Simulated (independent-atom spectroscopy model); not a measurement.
# Simulated characterisation of SrMnSbF

Density 4.943 g/cm³ (from a DFT-relaxed cell); formula mass 283 g/mol; mass fractions Sr 30.9 %, Mn 19.4 %, Sb 43.0 %, F 6.7 %.

**Photoelectron survey.** Simulated survey. Each area is atoms × Dirac-Hartree-Slater cross section × dipole angular factor (unpolarised light) × TPP-2M mean free path, with flat transmission and tabulated elemental binding energies, so there are no chemical shifts. The TPP-2M gap parameter is set to 0, which shortens the paths if the solid is an insulator. Listed are full shells bound by more than 14 eV, with kinetic energy above 150 eV and area above 1 % of the strongest (a doublet is listed only if both partners pass the cuts on binding and kinetic energy, and then whole if its stronger partner passes 1 %); Auger lines and the 2s levels of N, O and F are left out, and shallow levels are bands in real solids.

Conditions: photon energy 1486.7 eV, 54.7° between source and analyser.

```
binding energy (eV)  assignment  relative intensity
               20.1    Sr 4p3/2                 4.4
               21.6    Sr 4p1/2                 2.3
               32.1    Sb 4d5/2                15.8
               33.3    Sb 4d3/2                11.0
               38.9       Sr 4s                 2.5
               47.2       Mn 3p                12.0
               82.3       Mn 3s                 5.6
               95.6       Sb 4p                23.8
              134.2    Sr 3d5/2                24.0
              136.0    Sr 3d3/2                16.5
              153.2       Sb 4s                 6.8
              270.0    Sr 3p3/2                32.8
              280.3    Sr 3p1/2                16.8
              358.7       Sr 3s                13.3
              528.2    Sb 3d5/2               100.0
              537.5    Sb 3d3/2                68.6
              638.7    Mn 2p3/2                50.5
              649.9    Mn 2p1/2                25.9
              685.4        F 1s                24.1
              766.4    Sb 3p3/2                49.7
              769.1       Mn 2s                21.4
              812.7    Sb 3p1/2                23.0
              940.0       Sb 3s                14.1
```

**X-ray fluorescence.** Calculated with the Sherman equation for a thick sample under monochromatic light: primary fluorescence only, ideal detector. Only a fixed set of main lines is modelled (Kα, Kβ; from Sc Lℓ, Lη, Lα, Lβ1-4,6,15, Lγ1-3; from Gd Mα and Mβ, which are rough), and Siegbahn partners within 80 eV are merged at their weighted mean. Lines under 1 keV or 0.3 % are left out.

Conditions: 12 keV photons, incidence 60°, take-off 40° from the surface.

```
energy (keV)  assignment  relative intensity  depth (μm)
       1.806    Sr Lα1,2                0.75        0.76
       1.872      Sr Lβ1                0.39        0.82
       3.188       Sb Lℓ                0.49         1.6
       3.604    Sb Lα1,2                17.3         2.2
       3.844      Sb Lβ1                10.6         2.6
       3.915    Sb Lβ3,4                 6.0         2.7
       4.101   Sb Lβ2,15                 2.9         3.0
       4.349      Sb Lγ1                 1.1         2.1
       4.600    Sb Lγ2,3                0.92         2.0
       5.895    Mn Kα1,2               100.0         3.3
       6.490    Mn Kβ1,3                16.6         4.0
```

The depth is the 1/e sampling depth of each line in this geometry.

**Electron mean free paths.** Computed with TPP-2M (inelastic) and free-atom Dirac partial waves (elastic, transport); the effective attenuation length for overlayers is L = λ(1 − 0.738 ω) with albedo ω = λ/(λ + λ_tr). The TPP-2M gap parameter is set to 0, which shortens the paths if the solid is an insulator. Both formulas are extrapolated above 2 keV.

TPP-2M valence count per formula unit: 21; free-electron plasmon energy 17.4 eV.

| energy (eV) | inelastic λ (nm) | elastic (nm) | transport (nm) | albedo | attenuation length (nm) |
| --- | --- | --- | --- | --- | --- |
| 300 | 0.905 | 0.624 | 2.04 | 0.307 | 0.700 |
| 500 | 1.28 | 0.812 | 3.23 | 0.283 | 1.01 |
| 1400 | 2.76 | 1.44 | 10.7 | 0.204 | 2.34 |
| 2000 | 3.66 | 1.77 | 17.2 | 0.175 | 3.19 |
| 2040 | 3.72 | 1.79 | 17.7 | 0.173 | 3.24 |
| 2170 | 3.91 | 1.86 | 19.3 | 0.168 | 3.42 |
| 8000 | 11.5 | 4.32 | 132 | 0.080 | 10.8 |
| 10000 | 13.9 | 5.03 | 186 | 0.070 | 13.2 |

**Core-loss edges.** Calculated core-loss signals from Born partial cross sections, each subshell integrated from its own tabulated edge; fine structure, white lines and giant resonances are missing. Listed are K, p, d and f edges from 35 to 3200 eV; where a pair is split by more than 0.35 of the window only the lower edge is given, and overlap of windows is ignored.

Conditions: 80 keV beam, collection semi-angle 20 mrad, window 100 eV.

```csv
edge (eV),assignment,relative intensity,cross section (b)
47,"Mn M2,3",82.6,76400
96,"Sb N2,3",34.9,32400
134,"Sr M4,5",100.0,92600
270,"Sr M2,3",9.4,8660
528,"Sb M4,5",16.9,15600
639,"Mn L2,3",5.2,4790
685,F K,1.3,1240
766,Sb M3,1.0,953
1940,Sr L3,0.17,154
```
